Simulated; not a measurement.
Input and output for O (diamond type): DFT, PBEsol, all-electron PAW with datasets made for the crystal, scalar-relativistic. This run: the series' base cell.

The cell comes from a relaxation on PAW files under the same functional, begun from a prototype that needn't be the stable phase.

Command: `dft run input.yaml --threads 1 --pin off --max-ram 2048MiB --backend cpu --events-out ev --progress --plain --runs-dir out` It took 4.1 s on 1 thread of Arm Neoverse V2, on a shared host, peak memory 0.33 GiB.

```yaml
crystal:
  lattice:
    - [0.0, 2.1695990356, 2.1695990356]
    - [2.1695990356, 0.0, 2.1695990356]
    - [2.1695990356, 2.1695990356, 0.0]
  atoms:
    - { symbol: O, position: [-0.125, -0.125, -0.125] }
    - { symbol: O, position: [0.125, 0.125, 0.125] }
kpoints:
  mp_grid: { grid: [14, 14, 14] }
scf:
  occupations: { method: fermi_dirac, width: 0.08 }
hamiltonian:
  xc: pbesol
  pseudopotentials: { kind: all_electron, datasets: crystal }
output:
  forces: true
  stress: true
  eigenvalues: true
```

Output:

```
hamiltonian.pseudopotentials.datasets: crystal makes datasets for this crystal and solves the spheres of its atoms anew in each pass: cutoff 460.0 eV, the density's 1840.0 eV; for an error of 0.50 meV an atom under PBE, 1.0 meV for the cell; an energy difference from a run of another recipe may be off by several times the error for the cell, under r2SCAN by more, where some 0.1 meV an atom stays at smaller errors; O in spheres of 0.937 Å, 6 of its electrons in bands
Engine: dft
Pseudopotentials: kind: all_electron
Pseudopotential: O, paw, valence charge 6, recommended cutoff 460 eV (normal), crystal/all_electron/pbesol/scalar/gaussian/O, Koelling and Harmon's equation, gaussian nucleus
Functional definition: PBEsol
  exchange = pbesol_x
  correlation = pbesol_c
Crystal: 2 atoms, lattice volume = 20.425 Å³
Basis set: ecut = 460 eV, 459 PW (Γ), exchange–correlation on 48×48×48 points (8 copies of the dense FFT grid, shifted against one another)
Bands: 10, of which v1, the nominal top of the filled ones, is band 6 counted from 1 (5 counted from 0)
Symmetry: 48 space group operations
Space group: Fd-3m (ITA 227), of the structure as read, at distance tolerance 2.7e-5 Å
k-points: 104 of 2744
Non-local potential: O, projectors of the file, l = 0: 1, l = 1: 2
PAW form: soft (Blöchl's): semilocal exchange-correlation on the pseudo side does not see the compensation charge
PAW one-centre angular grid: O, 110 points (default); XC on its mesh's 1923 points in the sphere
Initial density: superposition of atomic densities (neutral atoms: chi_scale 0, normalization atom)
Initial wavefunctions: pseudopotential atomic-orbital guess
Functional: x = pbesol(κ = 0.804, μ = 0.12345679012345678), c = pbesol(β = 0.046)
iter 1 solved again at ethr=9.78e-5 eV; its pass at ethr=1.00e-1 eV (dr2=1.17e-2 eV) is discarded
SCF iter   1: F=—  HF=-4074.791074 eV  |F-HF|=—  |Δ(HF+E_count)|=         —  Δρ=1.39e-2  dr2=1.57e-2  ethr=9.78e-5  ⟨swp⟩=3.8  Hψ=6641  notcnv=0
preconditioner: auto → LDOS  [metal: Δε(μ)=0.043 eV  Ē_g=16.090 eV  σ=0.080 eV  W_gap=0.13  n_scr=0 (ndim 8)  ℏωp=28.5 eV  f_vac=0.023  D(μ)=1.41/eV (n_scr^D=14)  β→1.0]
SCF iter   2: F=—  HF=-4074.788775 eV  |F-HF|=—  |Δ(HF+E_count)|=   2.30e-3  Δρ=4.24e-3  dr2=1.83e-3  ethr=9.78e-5  ⟨swp⟩=3.0  Hψ=2772  notcnv=0
iter 3 solved again at ethr=2.34e-7 eV; its pass at ethr=1.52e-5 eV (dr2=2.81e-5 eV) is discarded
SCF iter   3: F=—  HF=-4074.788494 eV  |F-HF|=—  |Δ(HF+E_count)|=   2.81e-4  Δρ=6.15e-4  dr2=2.84e-5  ethr=2.34e-7  ⟨swp⟩=2.0  Hψ=5362  notcnv=0
SCF iter   4: F=—  HF=-4074.788503 eV  |F-HF|=—  |Δ(HF+E_count)|=   9.53e-6  Δρ=1.82e-4  dr2=4.83e-6  ethr=2.34e-7  ⟨swp⟩=3.0  Hψ=1944  notcnv=0
SCF iter   5: F=—  HF=-4074.788502 eV  |F-HF|=—  |Δ(HF+E_count)|=   1.64e-6  Δρ=3.66e-5  dr2=1.12e-7  ethr=4.02e-8  ⟨swp⟩=3.0  Hψ=2212  notcnv=0
SCF iter   6: F=-4074.788502 eV  HF=-4074.788502 eV  |F-HF|=2.10e-8  |Δ(HF+E_count)|=   1.36e-7  Δρ=1.62e-5  dr2=2.20e-8  ethr=9.37e-10  ⟨swp⟩=2.3  Hψ=1774  notcnv=0
SCF 1 converged in 6 iterations: F = -4074.788503 eV  dr2 = 2.20e-8
  Residual-converged pass: ⟨swp⟩=3.0  Hψ=2134  notcnv=0  max |occ|·‖R‖ = 5.2e-6 eV (tolerance 5.3e-6 eV)  dr2=2.20e-8  dr2_onsite=2.16e-8  max |Δocc| = 6.2e-9
  greatest PAW one-centre occupation: 0.921 electrons in one spin orbital (limit 2), on the O atom at site 1 (counted from 0), in its partial waves of l = 0
SCF converged after 6 iterations
Free energy (F): -4074.788503 eV
Harris-Foulkes:  -4074.788503 eV  (|F-HF|=2.10e-8)
Internal energy: -4074.758667 eV  (E = F + TS)
E sigma→0 (E₀):  -4074.773585 eV
Entropy (-TS):   -0.029836 eV (-14.918 meV/atom)
Past the cutoff: the bands carry plane waves up to 1.75 times it, of which those up to 1.5 times it add -0.000058 eV an atom, each by itself; the spheres take 0.000067 eV an atom off the energy for waves past 1.75 times it
By the cutoff:   a pressure is off by up to 0.005 GPa (1.2 times the spheres' own share and the shells' term, over an atom's volume, and 0.004 GPa: a bound that held against runs at twice the plane waves)
Past the cutoffs: a stress includes 0.0010 GPa for waves and charges beyond them, in addition to the slope of what the spheres take
In the spheres:  the bands' charges fall short by 1.4e-8 e at most (sound up to 1e-3)
Fermi energy:    3.209698 eV
--- Per-component energies (eV) ---
  E_band       = -64.468410
  E_kinetic    = 276.260454
  E_local      = -468.270144  (includes V_loc(G=0)·N_el)
  E_nonlocal   = -44.895573
  E_hartree    = 216.420798
  E_xc         = -117.671505
  E_vxc        = -153.652921  (∫ρ·V_xc dr)
  E_paw        = -3969.234704  (= ΣΔE_a)
  E_vpaw       = -782.921499  (= ΣTr[D̂ρ^β])
  E_ewald      = -643.539961
  E_smearing   = -0.029836  (= −TS)
  E_closure    = 676.171968  (closes the sum)
  Σ components = -4074.788503   (vs F -4074.788503, Δ=0.00e0)
  The terms above E_closure are by the made datasets' own strengths, without shells solved beside the bands.
--- Forces (eV/Å), atoms counted from 1 ---
  atom   1  O     -0.00000000    -0.00000000    -0.00000000
  atom   2  O     -0.00000000    -0.00000000    -0.00000000
  max |Σ_I F_I| component: 6.48e-17 eV/Å
--- Stress (GPa, compression-positive) ---
        0.004614       0.000000       0.000000
        0.000000       0.004614       0.000000
        0.000000       0.000000       0.004614
  P = ⅓ Tr σ = 0.0046 GPa (0.046 kbar)
--- Band table (eV; the first three rows and the last of 104) ---
  k-point 0: bands = ["-18.5989", "-10.1000", "-0.7777", "-0.7777", "-0.7777", "2.5013", "2.5013", "2.5013", "12.9034"]
  k-point 1: bands = ["-18.5357", "-10.2262", "-0.8442", "-0.8442", "-0.8295", "2.5623", "2.5780", "2.5780", "13.0770"]
  k-point 2: bands = ["-18.3501", "-10.5837", "-1.0154", "-1.0154", "-0.9924", "2.7669", "2.7767", "2.7767", "13.5457"]
  k-point 103: bands = ["-14.9654", "-14.9654", "-3.2899", "-3.2899", "1.6834", "1.6834", "4.7334", "4.7334", "16.5430"]
```

Next run (volume at 0.45 of the series' base cell), as changes to the input before:

```diff
   lattice:
-    - [0.0, 2.1695990356, 2.1695990356]
-    - [2.1695990356, 0.0, 2.1695990356]
-    - [2.1695990356, 2.1695990356, 0.0]
+    - [0.0, 1.6625842055, 1.6625842055]
+    - [1.6625842055, 0.0, 1.6625842055]
+    - [1.6625842055, 1.6625842055, 0.0]
   atoms:
```

Results part of the output:

```
SCF 1 converged in 6 iterations: F = -4065.251323 eV  dr2 = 1.82e-8
  Residual-converged pass: ⟨swp⟩=3.0  Hψ=2339  notcnv=0  max |occ|·‖R‖ = 4.6e-6 eV (tolerance 5.3e-6 eV)  dr2=1.75e-8  dr2_onsite=1.11e-8  max |Δocc| = 2.1e-10
  greatest PAW one-centre occupation: 0.789 electrons in one spin orbital (limit 2), on the O atom at site 1 (counted from 0), in its partial waves of l = 0
SCF converged after 6 iterations
Free energy (F): -4065.251323 eV
Harris-Foulkes:  -4065.251323 eV  (|F-HF|=5.08e-9)
Internal energy: -4065.229468 eV  (E = F + TS)
E sigma→0 (E₀):  -4065.240395 eV
Entropy (-TS):   -0.021855 eV (-10.927 meV/atom)
Past the cutoff: the bands carry plane waves up to 1.75 times it, of which those up to 1.5 times it add -0.000031 eV an atom, each by itself; the spheres take 0.000033 eV an atom off the energy for waves past 1.75 times it
By the cutoff:   a pressure is off by up to 0.005 GPa (1.2 times the spheres' own share and the shells' term, over an atom's volume, and 0.004 GPa: a bound that held against runs at twice the plane waves)
Past the cutoffs: a stress includes 0.0003 GPa for waves and charges beyond them, in addition to the slope of what the spheres take
In the spheres:  the bands' charges fall short by 2.9e-7 e at most (sound up to 1e-3)
Fermi energy:    19.556154 eV
--- Per-component energies (eV) ---
  E_band       = 64.462883
  E_kinetic    = 465.191422
  E_local      = -340.003772  (includes V_loc(G=0)·N_el)
  E_nonlocal   = -59.103595
  E_hartree    = 140.536913
  E_xc         = -171.682274
  E_vxc        = -224.753957  (∫ρ·V_xc dr)
  E_paw        = -3842.875081  (= ΣΔE_a)
  E_vpaw       = -640.439790  (= ΣTr[D̂ρ^β])
  E_ewald      = -839.791256
  E_smearing   = -0.021855  (= −TS)
  E_closure    = 582.498175  (closes the sum)
  Σ components = -4065.251323   (vs F -4065.251323, Δ=0.00e0)
  The terms above E_closure are by the made datasets' own strengths, without shells solved beside the bands.
--- Forces (eV/Å), atoms counted from 1 ---
  atom   1  O      0.00000000     0.00000000    -0.00000000
  atom   2  O     -0.00000000     0.00000000    -0.00000000
  max |Σ_I F_I| component: 2.22e-16 eV/Å
--- Stress (GPa, compression-positive) ---
      516.141708       0.000000       0.000000
        0.000000     516.141708      -0.000000
        0.000000      -0.000000     516.141708
  P = ⅓ Tr σ = 516.1417 GPa (5161.417 kbar)
--- Band table (eV; the first three rows and the last of 104) ---
  k-point 0: bands = ["-15.3982", "9.8564", "9.8564", "9.8564", "12.0290", "16.4770", "16.4770", "16.4770", "32.0865"]
  k-point 1: bands = ["-15.2495", "8.3264", "9.6715", "9.6715", "12.9442", "16.7114", "16.7114", "16.8515", "32.3614"]
  k-point 2: bands = ["-14.8074", "5.8476", "9.2137", "9.2137", "13.5504", "17.2974", "17.2974", "18.0747", "33.0490"]
  k-point 103: bands = ["-6.2234", "-6.2234", "3.1063", "3.1063", "18.7677", "18.7677", "22.4968", "22.4968", "34.2213"]
```

The structure type is held throughout; the real material can change phase at far lower pressure.
